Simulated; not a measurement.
YP:
```xyz
2
Lattice="0.0000 2.8351 2.8351 2.8351 0.0000 2.8351 2.8351 2.8351 0.0000" Properties=species:S:1:pos:R:3 pbc="T T T"
Y      0.0000     0.0000     0.0000
P      2.8351     2.8351     2.8351
```

Relaxed with PBE in a plane-wave PAW code. Indices refer to the conventional cell of Fm-3m, a = 5.670 Å, b = 5.670 Å, c = 5.670 Å, α = 90.00°, β = 90.00°, γ = 90.00°.

**Question.** Simulate the powder diffraction pattern (Cu Kα, λ = 1.54184 Å; lines above 1 %) up to 2θ = 90°.

**Answer.** Simulated powder pattern, Cu Kα, λ = 1.54184 Å (kinematic, ideal powder, no thermal factors, no anomalous dispersion; the 30 strongest lines at most, above 1 %, up to 2θ = 90°):

```csv
2θ (°),d (Å),I/Imax (%),hkl
27.24,3.274,45,(111)
31.56,2.835,100,(200)
45.23,2.005,72,(220)
53.61,1.710,22,(311)
56.19,1.637,25,(222)
65.89,1.418,11,(400)
72.69,1.301,8.8,(331)
74.89,1.268,31,(420)
83.53,1.157,24,(422)
89.90,1.091,7.1,(511)+(333)
```

The first step of the workflow began from a Materials Project structure, measured or hypothetical; the Crystallography Open Database files this formula in space group No. 225, but the cells were not matched. Its standing as an ambient phase is unchecked. The PBE relaxation kept the symmetry of its start; of distortions, only those at the zone centre were tested. No spin polarisation was allowed.

Potentials: the later of the program's two PAW sets.
